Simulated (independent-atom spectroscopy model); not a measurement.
Peak areas are calculated for a homogeneous solid (computed cross sections, dipole angular factors, TPP-2M paths, tabulated binding energies of the elements, no chemical shifts). The TPP-2M gap parameter is set to 0, which shortens the paths if the solid is an insulator. At this photon energy non-dipole terms are ignored and TPP-2M is extrapolated. Listed are full shells bound by more than 14 eV, with kinetic energy above 150 eV and area above 1 % of the strongest (a doublet is listed only if both partners pass the cuts on binding and kinetic energy, and then whole if its stronger partner passes 1 %); Auger lines and the 2s levels of N, O and F are left out, and shallow levels are bands in real solids. Conditions: photon energy 5414.7 eV, 90° between source and analyser; density 10.936 g/cm³.

**Question.** Which composition gives this spectrum?

| binding energy (eV) | relative intensity |
| --- | --- |
| 50.9 | 4.4 |
| 55.7 | 2.5 |
| 87.1 | 3.8 |
| 335.2 | 7.4 |
| 340.5 | 5.3 |
| 453.8 | 1.7 |
| 460.2 | 0.88 |
| 532.3 | 26.2 |
| 559.9 | 14.3 |
| 560.9 | 4.5 |
| 671.6 | 18.4 |
| 3173.0 | 100.0 |
| 3330.0 | 52.1 |
| 3604.0 | 41.8 |
| 4966.0 | 11.1 |

In this model the signal per atom, relative to the largest, is 1.00 for the peak at 3173.0, 0.333 for the peak at 4966.0.

A. Ti₃Pd₅
B. TiPd
C. TiPd₃
D. TiPd₂

**Answer.** C. Assignments: 50.9 Pd 4p3/2, 55.7 Pd 4p1/2, 87.1 Pd 4s, 335.2 Pd 3d5/2, 340.5 Pd 3d3/2, 453.8 Ti 2p3/2, 460.2 Ti 2p1/2, 532.3 Pd 3p3/2, 559.9 Pd 3p1/2, 560.9 Ti 2s, 671.6 Pd 3s, 3173.0 Pd 2p3/2, 3330.0 Pd 2p1/2, 3604.0 Pd 2s, 4966.0 Ti 1s. Intensity over signal per atom gives Pd 100.0/1.00 ≈ 100, Ti 11.1/0.333 ≈ 33, in the ratio 3 : 1.
